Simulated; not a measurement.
WO2 (rutile)

```
CELL_PARAMETERS angstrom
      4.92055     0.00000     0.00000
      0.00000     4.92055     0.00000
      0.00000     0.00000     2.65474
ATOMIC_POSITIONS crystal
  W  0.00000 0.00000 0.00000
  W  0.50000 0.50000 0.50000
  O  0.78033 0.78033 0.50000
  O  0.21967 0.21967 0.50000
  O  0.71967 0.28033 0.00000
  O  0.28033 0.71967 0.00000
```

The slice is a (010) plane (indices of the conventional cell) through the point (0.220, 0.220, 0.500) (fractional), spanned by u = [001] and v = [100] in vectors of this cell: u (2.65 Å) and v (4.92 Å, at 90° to u). It covers one period; positions are fractions (u, v).

The numbers are results of LDA (plane waves to 420 eV, PAW, scalar-relativistic), not measurements. k mesh 10×10×17. Inside the PAW spheres the values are not all-electron values, and peaks at nuclei hang on which shells count as valence. Spin-orbit coupling is left out, though W is heavy. The relaxation of WO2 began in P2_1/c and ended in this group. At ambient conditions WO2 is a monoclinic, distorted rutile (space group No. 14) with W atoms paired along the chains; this undistorted cell has evenly spaced W atoms and leaves the pairing out. WO2 is run without spin polarisation and with no Hubbard U. WO2 was relaxed with its symmetry unable to fall.

Task: Predict the map of the electron localisation function (ELF) on the slice.

Result: 
```
v \ u  0.00  0.13  0.27  0.40  0.53  0.67  0.80  0.93
-----  ----  ----  ----  ----  ----  ----  ----  ----
0.96      x     x  0.79  0.27  0.12  0.57  0.82     x
0.86   0.77  0.72  0.37  0.15  0.16  0.20  0.59  0.76
0.75   0.18  0.13  0.11  0.14  0.15  0.12  0.11  0.16
0.64   0.06  0.12  0.39  0.65  0.69  0.54  0.23  0.07
0.54   0.05  0.31  0.77  0.76     x  0.80  0.61  0.10
0.43   0.08  0.32  0.77  0.81  0.78  0.82  0.60  0.13
0.32   0.11  0.12  0.28  0.53  0.59  0.42  0.17  0.11
0.21   0.39  0.29  0.11  0.05  0.05  0.07  0.19  0.36
0.11   0.82  0.82  0.62  0.13  0.05  0.36  0.77  0.82
0.00      x     x  0.79  0.27  0.10  0.60  0.81     x
```

Values: electron localisation function (ELF). Points within 0.4 Å of a nucleus are blanked (x), as the pseudised field means little there.
